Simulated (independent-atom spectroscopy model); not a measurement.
Simulated survey. Each area is atoms × Dirac-Hartree-Slater cross section × dipole angular factor (unpolarised light) × TPP-2M mean free path, with flat transmission and tabulated elemental binding energies, so there are no chemical shifts. The TPP-2M gap parameter is set to 0, which shortens the paths if the solid is an insulator. At this photon energy non-dipole terms are ignored and TPP-2M is extrapolated. Listed are full shells bound by more than 14 eV, with kinetic energy above 150 eV and area above 1 % of the strongest (a doublet is listed only if both partners pass the cuts on binding and kinetic energy, and then whole if its stronger partner passes 1 %); Auger lines and the 2s levels of N, O and F are left out, and shallow levels are bands in real solids. Conditions: photon energy 9251.7 eV, 54.7° between source and analyser; density 2.836 g/cm³.

Q: Which composition gives this spectrum?

```csv
binding energy (eV),relative intensity
34.8,1.3
149.7,2.0
294.6,2.0
297.3,1.1
378.6,10.2
398.7,1.2
403.6,0.64
498.0,4.9
532.0,10.4
1839.0,26.2
3608.4,100.0
4492.0,41.4
```

In this model the signal per atom, relative to the largest, is 0.805 for the peak at 3608.4, 0.317 for the peak at 1839.0, 1.00 for the peak at 4492.0, 0.0359 for the peak at 532.0.

A. K₂Sc₃Si₃O₅
B. K₃ScSi₂O₇
C. K₂Sc₃Si₂O₇
D. K₂ScSi₂O₈

A: B. Assignments: 34.8 K 3s, 149.7 Si 2s, 294.6 K 2p3/2, 297.3 K 2p1/2, 378.6 K 2s, 398.7 Sc 2p3/2, 403.6 Sc 2p1/2, 498.0 Sc 2s, 532.0 O 1s, 1839.0 Si 1s, 3608.4 K 1s, 4492.0 Sc 1s. Intensity over signal per atom gives K 100.0/0.805 ≈ 120, Si 26.2/0.317 ≈ 83, Sc 41.4/1.00 ≈ 41, O 10.4/0.0359 ≈ 290, in the ratio 3 : 2 : 1 : 7.
